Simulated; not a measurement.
**Two-dimensional W2CH2O2, first-principles data**

W$_{2}$CH$_{2}$O$_{2}$:
```yaml
crystal:
  lattice:
    - [2.94157, 0.00000, 0.00000]
    - [-1.47078, 2.54747, 0.00000]
    - [0.00000, 0.00000, 41.00000]
  atoms:
    - { symbol: H, position: [0.00000, 0.00000, 0.41008] }
    - { symbol: O, position: [0.00000, 0.00000, 0.43392] }
    - { symbol: W, position: [0.66667, 0.33333, 0.46907] }
    - { symbol: C, position: [0.00000, 0.00000, 0.50000] }
    - { symbol: W, position: [0.33333, 0.66667, 0.53093] }
    - { symbol: O, position: [0.00000, 0.00000, 0.56608] }
    - { symbol: H, position: [0.00000, 0.00000, 0.58992] }
```
The layer is periodic in x and y and isolated along z.

Method: DFT-r²SCAN+D4 with PAW potentials. Lattice and atoms are relaxed at this level; other levels are named.

### Structure

```json
{
  "In-plane lattice": "a = 2.942 Å",
  "distance_between_the_outermost_nuclei": "7.37 Å"
}
```

### Electronic structure

```json
{
 "electronic_character": "metallic",
 "work_function": "2.52 eV",
 "Gap with spin–orbit coupling": "none"
}
```

### Charges

```json
{
 "bader_charges": "H +0.50, O -1.26, W +1.55, C -1.58 e"
}
```

Space group P-3m1 (M2XT2 MXene (hcp sites)-type). The layer was typed in or built on a layer type; whether it exists free-standing was not checked. Symmetry was held in the r²SCAN+D4 relaxation; whether a distortion lowers the energy is not shown. No spin polarisation was allowed. No Hubbard U is applied. Scalar-relativistic: spin–orbit coupling is off unless named, which matters more the heavier the elements.

Potentials: the later of the program's two PAW sets.
